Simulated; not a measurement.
BN:
```xyz
2
Lattice="0.0000 1.8026 1.8026 1.8026 0.0000 1.8026 1.8026 1.8026 0.0000" Properties=species:S:1:pos:R:3 pbc="T T T"
B      0.0000     0.0000     0.0000
N      0.9013     0.9013     0.9013
```

Relaxed with PBEsol. Special points in fractions of this cell's reciprocal vectors: Γ (0.000, 0.000, 0.000); X (0.500, 0.000, 0.500); U (0.625, 0.250, 0.625); K (0.375, 0.375, 0.750); L (0.500, 0.500, 0.500); W (0.500, 0.250, 0.750).

### Question
List the band energies nearest the valence-band maximum at these points for plane-wave PAW PBEsol.

### Answer
In eV from the valence-band maximum; about four levels below and three above (degenerate sets whole), none deeper than 8.9 eV; … stands for higher levels left out; points with the same levels are listed once.

| k | below | above |
|---|---|---|
| Γ | 0.00 0.00 0.00 | … |
| X | -4.98 -4.98 | 4.29 9.14 … |
| U | -8.20 -7.82 -4.14 | 6.78 12.84 … |
| L | -1.97 -1.97 | 10.19 … |
| W | -7.63 -7.11 -6.64 | 9.48 13.34 … |

Space group F-43m (zinc blende). Symmetry was held in the PBEsol relaxation.

Potentials: the earlier of the program's two PAW sets. The files were generated under PBE; for other functionals the program regenerates the frozen cores, and for LDA and PBEsol the local potential too.
